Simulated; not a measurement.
LuSe2 in the CdCl2-type structure

Level of theory: DFT, PBE, scalar-relativistic, no spin polarisation; plane waves to 420 eV with PAW datasets, 10×10×10 k-mesh, Gaussian smearing of 0.05 eV; PAW files: the program's generated set soft_2.

```xyz
3
Lattice="2.0454 1.1809 5.8885 -2.0454 1.1809 5.8885 0.0000 -2.3618 5.8885" Properties=species:S:1:pos:R:3 pbc="T T T"
Lu    0.0000    0.0000    0.0000
Se    0.0000    0.0000    4.4053
Se    0.0000    0.0000   13.2601
```

The structure was built from a prototype; whether the compound forms in it isn't claimed.

The cell has space group R-3m (read at 0.01 Å). In it the stress is 0.00, 0.00, -0.01, 0.00, 0.00, 0.00 GPa and the largest force component 0.001 eV/Å. Each change below starts from this cell, without further relaxation. Stress is in GPa, positive in compression, in the order xx, yy, zz, yz, xz, xy; energies are counted from the cell above and are free energies with the smearing's entropy, which match forces and stress in a metal.

What happens when atom 2 (Se) is moved by 0.12 Å along x?

The energy changes by 27.0 meV per cell, and the force on it along the shift is -0.452 eV/Å (−F/u = 3.76 eV/Å²). Stress: 0.18, 0.12, 0.17, 0.19, 1.34, 0.90.
```tsv
atom	Fx (eV/Å)	Fy	Fz
Lu1	0.393	0.053	0.071
Se2	-0.452	-0.062	-0.066
Se3	0.058	0.009	-0.005
```
In a harmonic crystal the energy would rise by −½F·u = ½ × 3.76 × 0.12² eV = 27.1 meV, which matches.

What happens when atom 3 (Se) is moved by 0.20 Å along z?

The energy changes by 90.2 meV per cell, and the force on it along the shift is -0.865 eV/Å (−F/u = 4.33 eV/Å²). Stress: -1.98, -1.98, -2.58, 0.00, 0.00, 0.00.
```tsv
atom	Fx (eV/Å)	Fy	Fz
Lu1	0.000	0.000	0.631
Se2	0.000	0.000	0.234
Se3	0.000	0.000	-0.865
```
In a harmonic crystal the energy would rise by −½F·u = ½ × 4.33 × 0.20² eV = 86.5 meV, close to the run's value; the rest is anharmonic or numerical.

A single strain component, atoms carried along, gave the stress -1.28, -1.28, -1.39, 0.00, 0.00, 0.00. Which component, and about how large?

An engineering strain of 3 % in zz; the energy changes by 11.1 meV per cell.

What stress follows from an engineering strain of -1 % in yz, atoms carried along?

0.26, -0.24, -0.02, 0.22, 0.00, 0.00 GPa; the energy changes by 0.6 meV per cell.
```tsv
atom	Fx (eV/Å)	Fy	Fz
Lu1	0.000	0.000	0.000
Se2	0.000	-0.058	-0.002
Se3	0.000	0.058	0.002
```
The change of the stress over the strain gives a clamped-atom stiffness of about 22 GPa for this component.

All atoms and the cell are disturbed at random:
```xyz
3
Lattice="2.0389 1.2141 5.9173 -2.0818 1.2214 5.9308 -0.0151 -2.3756 5.9120" Properties=species:S:1:pos:R:3 pbc="T T T"
Lu    0.0156   -0.0286   -0.0225
Se   -0.0344    0.0393    4.4577
Se   -0.0391    0.0493   13.3249
```
Give the energy change, the stress and the forces.

17.7 meV per cell; stress -0.80, -1.19, -0.69, 0.25, -0.11, 0.03 GPa.
```tsv
atom	Fx (eV/Å)	Fy	Fz
Lu1	-0.143	0.260	0.252
Se2	0.084	-0.168	-0.065
Se3	0.059	-0.093	-0.187
```

All atoms and the cell are disturbed at random:
```
CELL_PARAMETERS angstrom
2.06960 1.14568 5.84996
-2.06691 1.11304 5.85557
-0.02693 -2.41176 5.88346
ATOMIC_POSITIONS crystal
Lu 0.98672 0.00246 0.01328
Se 0.26408 0.23634 0.24865
Se 0.74920 0.76120 0.73807
```
Give the energy change, the stress and the forces.

29.8 meV per cell; stress -0.13, 0.28, 0.17, -0.40, 0.65, 0.29 GPa.
```
atom  Fx (eV/Å)      Fy      Fz
 Lu1      0.338   0.465  -0.154
 Se2     -0.308  -0.196   0.003
 Se3     -0.031  -0.269   0.150
```

No spin–orbit coupling, a notable omission for heavy elements. The cell is a metal with an odd number of electrons, and spin polarisation wasn't tried. The structure is layered, and this functional has no dispersion term, so the layers' spacing is poorly fixed, often too long, and so is what hangs on it.

Cost: 7 timed runs behind this (PBE single point; inputs of 3 atoms) took 8.9 to 87 s of wall time each (median 45 s), on 2 threads of Arm Neoverse V2. Launch command: `dft run input.yaml --threads 2 --pin off --max-ram 2662MiB --backend cpu --events-out ev --progress --plain --runs-dir out`. The hosts were shared with other jobs. The program was a development build.
